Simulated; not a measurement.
AgI (rock salt, Fm-3m) under volume change, the unnamed program at the LDA level (PAW), scaled uniformly.

| V (Å³/atom) | E − E(relaxed) (meV/atom) | P (GPa) | gap on the k-mesh (eV) |
|---|---|---|---|
| 23.363 | 44.2 | 6.76 | 0.00 |
| 24.133 | 18.3 | 4.07 | 0.00 |
| 24.903 | 4.3 | 1.84 | 0.07 |
| 25.673 | 0.0 | 0.00 | 0.16 |
| 26.444 | 3.8 | -1.52 | 0.24 |
| 27.214 | 14.2 | -2.78 | 0.32 |
| 27.984 | 30.2 | -3.82 | 0.40 |

**Question.** What does a third-order Birch–Murnaghan fit give for V₀, B₀ and B′?

**Answer.** V₀ = 25.67 Å³/atom, B₀ = 55.8 GPa, B′ = 5.3.

This is a known high-pressure phase of the composition, computed here at zero pressure and temperature. The cell was relaxed with LDA under the symmetry of its start; phonons show weakly imaginary modes. The run is not spin-polarised. Scalar-relativistic: spin–orbit coupling is off unless named, which matters more the heavier the elements.

Potentials: the earlier of the program's two PAW sets. The files were generated under PBE; for other functionals the program regenerates the frozen cores, and for LDA and PBEsol the local potential too.
